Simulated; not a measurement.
# NaCaGaS3O12: ⁶⁹Ga nuclear quadrupole resonance

Cell: a Materials Project structure (computed, not necessarily an observed phase), atoms as given.

Space group R3c:H (No. 161); a = 8.8688, c = 22.8601 Å, γ = 120.00°.

| site | Wyckoff | site symmetry | x | y | z |
| --- | --- | --- | --- | --- | --- |
| Na | 6a | 3. | 0.0000 | 0.0000 | 0.5019 |
| Ca | 6a | 3. | 0.0000 | 0.0000 | 0.3543 |
| Ga | 6a | 3. | 0.0000 | 0.0000 | 0.6509 |
| S | 18b | 1 | 0.9517 | 0.3116 | 0.5835 |
| O13 | 18b | 1 | 0.2061 | 0.0010 | 0.3021 |
| O19 | 18b | 1 | 0.7788 | 0.9572 | 0.6957 |
| O25 | 18b | 1 | 0.9969 | 0.7934 | 0.4118 |
| O31 | 18b | 1 | 0.9610 | 0.1459 | 0.5878 |

One atom of each set is listed; the run and its k-mesh use a cell of 36 atoms with edges of 9.18, 9.18, 9.18 Å.

Computed with an electronic-structure code: DFT, PBE, plane waves and PAW, scalar-relativistic, 420 eV cutoff, Γ-centred 3×3×3 k-points, Fermi–Dirac smearing 0.02 eV.

⁶⁹Ga: I = 3/2, Q = 171.0 mb (year-2017 value). Static lattice, zero field.

Task: Predict the zero-field ⁶⁹Ga lines of each site.

Result: For I = 3/2 there is one line, ν = (|C_Q|/2)(1 + η²/3)^½.

```
site  atoms  V_zz (10²¹ V/m²)  C_Q (MHz)     η  line frequencies (MHz)
  Ga      2             -0.46      -1.89  0.00                   0.946
```

Task: And for ⁷¹Ga (I = 3/2, Q = 107.0 mb) on Ga?

Result: C_Q scales with Q to -1.18 MHz, with lines at 0.592 MHz.

An axis of threefold or higher order runs through Ga, so V_zz lies along it and η is zero.

The largest force is 0.7 eV/Å, so the atoms aren't at the calculated equilibrium and relaxing them would move these values.

Hardware: 1 thread of Arm Neoverse V2 (aarch64; 8 cores open to the job, memory cap 2.5 GiB, no GPU), a shared host with a load of 0.8 a core. Wall time 1.8 min, CPU time 1.8 min, peak memory 1.1 GiB.
